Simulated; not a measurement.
SiNi2 in space group Pnma (No. 62; Si on 4c, Ni on 4c, Ni on 4c) at seven volumes, PBEsol (plane waves, PAW), shape and atoms relaxed at each. One row is withheld.

```tsv
V (Å³/atom)	P (GPa)
9.664	25.57
9.982	15.48
10.301	7.02
10.620	0.00
10.938	?
11.257	-10.75
11.575	-14.79
```

Q: Fit the shown pressures and predict the withheld one.

A: P = (3/2)B₀(x^(7/2) − x^(5/2))[1 + (3/4)(B′ − 4)(x − 1)] with x = (V₀/V)^(2/3). Least squares on the six rows gives V₀ = 10.620 Å³/atom, B₀ = 214 GPa, B′ = 5.06. At V = 10.938, x = 0.9805 and P = -5.86 GPa. The run itself gave -5.85 GPa.

Symmetry was held in the PBEsol relaxation; of distortions, only those at the zone centre were tested. No spin polarisation was allowed.

Potentials: the earlier of the program's two PAW sets. The files were generated under PBE; for other functionals the program regenerates the frozen cores, and for LDA and PBEsol the local potential too.
